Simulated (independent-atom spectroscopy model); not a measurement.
Lu₂MgS₄: X-ray fluorescence

Material: Lu₂MgS₄, density 5.087 g/cm³ (from a cell in the Crystallography Open Database). Simulated primary fluorescence of a thick homogeneous sample (Sherman equation, xraylib cascade cross sections); no secondary enhancement or detector response. Only a fixed set of main lines is modelled (Kα, Kβ; from Sc Lℓ, Lη, Lα, Lβ1-4,6,15, Lγ1-3; from Gd Mα and Mβ, which are rough), and Siegbahn partners within 80 eV are merged at their weighted mean. Lines under 1 keV or 0.3 % are left out.

Input settings:

```yaml
task: "xrf"
elements: ["Lu", "Mg", "S"]
counts: [2, 1, 4]
density: 5.087   # g/cm^3
photon_energy: 15.0   # keV
incidence_angle: 45   # deg
take_off_angle: 45   # deg
```

Conditions: 15 keV photons, incidence 45°, take-off 45° from the surface.

```tsv
energy (keV)	assignment	relative intensity	depth (μm)
1.582	Lu Mα1,2	3.1	1.0
1.633	Lu Mβ	0.49	0.54
2.307	S Kα1,2	0.40	0.60
6.753	Lu Lℓ	3.6	4.7
7.650	Lu Lα1,2	100.0	5.8
7.857	Lu Lη	1.7	6.1
8.607	Lu Lβ4	11.7	7.0
8.709	Lu Lβ1	75.5	7.1
8.738	Lu Lβ6	1.3	7.1
8.847	Lu Lβ3	15.9	7.2
9.048	Lu Lβ2,15	22.0	7.5
10.144	Lu Lγ1	10.6	5.5
10.490	Lu Lγ2,3	4.6	4.8
```

The depth is the 1/e sampling depth of each line in this geometry.

No peak is listed for Mg: its lines are not excited, lie outside the range or fall under the cut.
